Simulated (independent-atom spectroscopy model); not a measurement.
# X-ray reflectivity of Ta / Al₂O₃

Calculated: specular X-ray reflectivity by Parratt recursion with Névot-Croce roughness and Henke factors; no beam divergence or background; θ is the grazing angle of incidence, not 2θ. Photon energy 10000 eV; layers from the top.

```tsv
layer	density (g/cm³)	thickness (nm)	roughness of its top (nm)
Ta	14.78	41.3	0.61
Al₂O₃	3.95	substrate	0.21
```

(θ (°), log₁₀ R): (0.070, -0.03), (0.090, -0.04), (0.110, -0.05), (0.130, -0.05), (0.150, -0.06), (0.170, -0.07), (0.190, -0.09), (0.210, -0.10), (0.230, -0.11), (0.250, -0.13), (0.270, -0.15), (0.290, -0.18), (0.310, -0.21), (0.330, -0.26), (0.350, -0.34), (0.370, -0.48), (0.390, -0.66), (0.410, -0.86), (0.430, -1.01), (0.450, -1.20), (0.470, -1.28), (0.490, -1.42), (0.510, -1.60), (0.530, -1.59), (0.550, -1.72), (0.570, -1.94), (0.590, -1.88), (0.610, -1.92), (0.630, -2.21), (0.650, -2.22), (0.670, -2.11), (0.690, -2.31), (0.710, -2.60), (0.730, -2.40), (0.750, -2.37), (0.770, -2.70), (0.790, -2.88), (0.810, -2.59), (0.830, -2.62), (0.850, -3.05)

The reflectivity stays below one half from 0.35° on. Away from its ends the grid shows 4 minima deeper than 0.02 in log₁₀ R, and log₁₀ R is -3.1 at 0.85°.
